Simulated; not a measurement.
## RaSi2 in the ThSi2-type structure

Computed with an electronic-structure code (plane waves, PAW, 600 eV cutoff): r²SCAN, scalar-relativistic, no spin polarisation, 8×8×8 k-mesh, Gaussian smearing of 0.05 eV. The datasets are the program's generated set soft_2.

```yaml
crystal:
  lattice:
    - [-2.41853, 2.41853, 7.19120]
    - [2.41853, -2.41853, 7.19120]
    - [2.41853, 2.41853, -7.19120]
  atoms:
    - { symbol: Ra, position: [0.00000, 0.00000, 0.00000] }
    - { symbol: Ra, position: [0.75000, 0.25000, 0.50000] }
    - { symbol: Si, position: [0.41900, 0.41900, 0.00000] }
    - { symbol: Si, position: [0.16900, 0.66900, 0.50000] }
    - { symbol: Si, position: [0.33100, 0.83100, 0.50000] }
    - { symbol: Si, position: [0.58100, 0.58100, 0.00000] }
```

The cell came from substitution into a structure type; whether the compound takes it is for experiment to say.

The cell has space group I4_1/amd (read at 0.01 Å). In it the stress is -0.01, -0.01, 0.00, 0.00, 0.00, 0.00 GPa and the largest force component 0.003 eV/Å. Each change below starts from this cell, without further relaxation. Stress is in GPa, positive in compression, in the order xx, yy, zz, yz, xz, xy; energies are counted from the cell above and are free energies with the smearing's entropy, which match forces and stress in a metal.

What happens when atom 5 (Si) is moved by 0.05 Å along z?

The energy changes by 10.5 meV per cell, and the force on it along the shift is -0.417 eV/Å (−F/u = 8.34 eV/Å²). Stress: -0.09, 0.08, -0.45, 0.00, 0.00, 0.00.
```tsv
atom	Fx (eV/Å)	Fy	Fz
Ra1	0.000	0.000	0.087
Ra2	0.000	0.000	0.012
Si3	0.000	0.000	0.019
Si4	0.000	0.000	0.237
Si5	0.000	0.000	-0.417
Si6	0.000	0.000	0.062
```
In a harmonic crystal the energy would rise by −½F·u = ½ × 8.34 × 0.05² eV = 10.4 meV, which matches.

What stress follows from an engineering strain of -2 % in xy, atoms carried along?

0.03, 0.03, 0.01, 0.00, 0.00, 0.84 GPa; the energy changes by 8.8 meV per cell.
The change of the stress over the strain gives a clamped-atom stiffness of about 42 GPa for this component.
In a harmonic crystal the energy would rise by V(½Cε² − σ₀ε), with σ₀ the stress of the unstrained cell, = 8.8 meV, which matches.

All atoms and the cell are disturbed at random:
```
CELL_PARAMETERS angstrom
-2.41197 2.35712 7.22355
2.42629 -2.52715 7.28555
2.41036 2.52553 -7.28074
ATOMIC_POSITIONS crystal
Ra 0.99331 0.97937 0.97299
Ra 0.70794 0.26061 0.48918
Si 0.41101 0.43665 0.00042
Si 0.18710 0.66817 0.52679
Si 0.34875 0.79505 0.47969
Si 0.60188 0.61014 0.03094
```
Give the energy change, the stress and the forces.

431.8 meV per cell; stress 1.64, -0.16, -1.93, 1.09, 1.36, -0.56 GPa.
| atom | Fx (eV/Å) | Fy | Fz |
| --- | --- | --- | --- |
| Ra1 | 0.643 | 0.199 | -0.172 |
| Ra2 | -0.542 | 0.790 | 1.017 |
| Si3 | -0.122 | 0.015 | -0.036 |
| Si4 | -0.141 | -0.591 | 0.671 |
| Si5 | 0.350 | -0.425 | -0.374 |
| Si6 | -0.187 | 0.012 | -1.106 |

No spin–orbit coupling, a notable omission for heavy elements.

Cost: 4 timed runs behind this (r2SCAN single point; inputs of 6 atoms) took 27 to 90 s of wall time each, on 8 threads (processor not recorded). The program was a development build.
